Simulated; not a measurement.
RbSO$_{2}$F in space group P2_1/m (No. 11; Rb on 2e, S on 2e, O on 4f, F on 2e) at seven volumes, LDA (plane waves, PAW), shape and atoms relaxed at each. One row is withheld.

```json
[
 {"V (Å³/atom)": "15.695", "P (GPa)": "2.88", "gap on the k-mesh (eV)": "3.86"},
 {"V (Å³/atom)": "16.212", "P (GPa)": "?", "gap on the k-mesh (eV)": "?"},
 {"V (Å³/atom)": "16.729", "P (GPa)": "0.78", "gap on the k-mesh (eV)": "3.97"},
 {"V (Å³/atom)": "17.247", "P (GPa)": "0.00", "gap on the k-mesh (eV)": "4.02"},
 {"V (Å³/atom)": "17.764", "P (GPa)": "-0.64", "gap on the k-mesh (eV)": "4.06"},
 {"V (Å³/atom)": "18.282", "P (GPa)": "-1.14", "gap on the k-mesh (eV)": "4.10"},
 {"V (Å³/atom)": "18.799", "P (GPa)": "-1.55", "gap on the k-mesh (eV)": "4.14"}
]
```

### Question
Fit the shown pressures and predict the withheld one.

### Answer
P = (3/2)B₀(x^(7/2) − x^(5/2))[1 + (3/4)(B′ − 4)(x − 1)] with x = (V₀/V)^(2/3). Least squares on the six rows gives V₀ = 17.246 Å³/atom, B₀ = 23.2 GPa, B′ = 5.86. At V = 16.212, x = 1.0421 and P = 1.72 GPa. The run itself gave 1.72 GPa.

### Question
Do the same for the gap.

### Answer
A parabola in y = ln(V/V₀) gives E_g = 4.02 + (1.5)y + (-1)y² eV; at y = -0.0618 that is 3.92 eV. The run gave 3.92 eV.

The first step of the workflow began from a Materials Project structure, measured or hypothetical; the Crystallography Open Database files this formula in space group No. 11, but the cells were not matched. Its standing as an ambient phase is unchecked. The LDA relaxation kept the symmetry of its start; phonons on a q-mesh show no instability. Scalar-relativistic: spin–orbit coupling is off unless named, which matters more the heavier the elements.

Potentials: the later of the program's two PAW sets.
